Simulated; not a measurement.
CaTiO₃ (cubic perovskite)

```yaml
crystal:
  lattice:
    - [3.88214, 0.00000, 0.00000]
    - [0.00000, 3.88214, 0.00000]
    - [0.00000, 0.00000, 3.88214]
  atoms:
    - { symbol: Ca, position: [0.00000, 0.00000, 0.00000] }
    - { symbol: Ti, position: [0.50000, 0.50000, 0.50000] }
    - { symbol: O, position: [0.00000, 0.50000, 0.50000] }
    - { symbol: O, position: [0.50000, 0.50000, 0.00000] }
    - { symbol: O, position: [0.50000, 0.00000, 0.50000] }
```

The slice is a {110} plane (indices of the conventional cell) through the point (0.500, 0.500, 0.500) (fractional), spanned by u = [100] and v = [011] in vectors of this cell: u (3.88 Å) and v (5.49 Å, at 90° to u). It covers one period; positions are fractions (u, v).

Computed with PBE (plane waves to 420 eV, PAW, scalar-relativistic). k mesh 9×9×9. Inside the PAW spheres the values are not all-electron values, and peaks at nuclei hang on which shells count as valence. CaTiO3 is run without spin polarisation. CaTiO3 was relaxed with its symmetry unable to fall. This is a high-temperature form of CaTiO3.

Question: What is the valence density on the shortest Ti–O line in this plane (1.94 Å), at its midpoint?

Answer: 0.78 e/Å³.

Question: What is the ELF at the midpoint of the shortest Ti–O line in this plane (1.94 Å)?

Answer: 0.3.

Question: Predict the map of the electron localisation function (ELF) on the slice.

Answer: 
```
|xxxx##::++@@xxxxxx@@++::##xx|
|####==  ==%%@@@@@@%%==  ==##|
|--::    ::**%%%%%%**::    ::|
|          ::==++==::        |
|                            |
|            ......          |
|          ==%%%%%%==        |
|        ==@@@@@@@@@@==      |
|      ..%%@@xxxxxx@@%%..    |
|      ::%%@@xxxxxx@@%%::    |
|      ..%%@@xxxxxx@@%%..    |
|        ==@@@@@@@@@@==      |
|          ==%%%%%%==        |
|            ......          |
|                            |
|          ::==++==::        |
|--::    ::**%%%%%%**::    ::|
|####==  ==%%@@@@@@%%==  ==##|
|xxxx##::++@@xxxxxx@@++::##xx|
|xxxx##::++@@xxxxxx@@++::##xx|
```
Scale: ten equal steps from 0.01 (start of ' ') to 0.86 (end of '@'), in the order ' .:-=+*#%@'. Values: electron localisation function (ELF). The map has 14 points along u (two characters each, u = 0 at the left) and 20 along v (v = 0 in the bottom row). Points within 0.4 Å of a nucleus are blanked (x), as the pseudised field means little there.
